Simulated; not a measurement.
MoSe₂ (2H-MoS2 type, space group P6_3/mmc)

```xyz
6
Lattice="3.3054 0.0000 0.0000 -1.6527 2.8626 0.0000 0.0000 0.0000 13.0957" Properties=species:S:1:pos:R:3 pbc="T T T"
Mo     0.0000     1.9084     3.2739
Mo     1.6527     0.9542     9.8218
Se     0.0000     1.9084     8.1644
Se     1.6527     0.9542     1.6166
Se     1.6527     0.9542     4.9313
Se     0.0000     1.9084    11.4792
```

Scan: atom 1 (Mo, nearest neighbour Se at 2.528 Å; its periodic images, 3.3 Å or more away, move with it) is displaced along Cartesian z, direction (0.000, 0.000, 1.000) in Cartesian axes, by s. The other atoms stay.

These are r2SCAN+rVV10 (plane waves to 500 eV, PAW, scalar-relativistic) values and carry that method's errors. k mesh 9×9×2 (Γ-centred), Fermi-Dirac smearing 0.05 eV. Energies are smeared free energies. As the smearing reaches across the gap at some points, energies and forces of such displacements shift with the k mesh and the smearing. MoSe2 is run without spin polarisation. MoSe2 was relaxed with its symmetry unable to fall. The zero of ΔE is the undisplaced structure. The last digit holds for this mesh only.

| s (Å) | ΔE (meV/cell) |
|---|---|
| -0.510 | withheld |
| -0.408 | 2099.4 |
| -0.306 | 1251.7 |
| -0.204 | 568.1 |
| -0.102 | 142.8 |
| 0.000 | 0.0 |
| 0.102 | 142.8 |
| 0.204 | 568.1 |
| 0.306 | 1251.7 |
| 0.408 | 2099.4 |
| 0.510 | withheld |

Problem. Fit an even polynomial form (powers 2, 4, 6) to the given rows and predict ΔE at s = -0.510.

Solution. Least squares on the 9 given rows: ΔE = (13730)·s² + (-132.9)·s⁴ + (-39390)·s⁶, in meV/cell with s in Å; root-mean-square residual 0.43 meV/cell. At -0.510 the fit gives 2869.1 meV/cell; the calculation gives 3057.0 meV/cell, so the extrapolation is off by -187.9 (-6.1 %). The quadratic term alone would give 3571.2 meV/cell.

(A displaced cell: forces are minus the slopes of the energy, force constants its curvatures, and phonons follow from these.)
